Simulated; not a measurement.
CrIr₃:
```xyz
4
Lattice="3.7771 0.0000 0.0000 0.0000 3.7771 0.0000 0.0000 0.0000 3.7771" Properties=species:S:1:pos:R:3 pbc="T T T"
Cr     0.0000     0.0000     0.0000
Ir     0.0000     1.8885     1.8885
Ir     1.8885     0.0000     1.8885
Ir     1.8885     1.8885     0.0000
```
The run is spin-polarised.

This is the PBEsol-relaxed structure.

Question: All from PBEsol (plane waves, PAW), unless another level is named. Give the magnetic order.

Answer: ferromagnetic (Cr moments parallel, with small opposite moments on Ir).

Space group Pm-3m (Cu3Au type). The workflow started from a Materials Project entry (that database holds measured and hypothetical structures alike); the Crystallography Open Database copy checked does not list it. With Cr and Ir taken as one species the cell has the higher symmetry Fm-3m, so it may be an ordered model of a mixed-site phase. Its standing as an ambient phase is unchecked. Symmetry was held in the PBEsol relaxation; its stability against distortions is not shown here. Spin order of the final state: ferromagnetic, chosen from 4 collinear starts compared on coarse meshes (ties went to the first, and starts can fall back to one state), not a proven ground state. Scalar-relativistic: spin–orbit coupling is off unless named, which matters more the heavier the elements.

Potentials: the later of the program's two PAW sets.
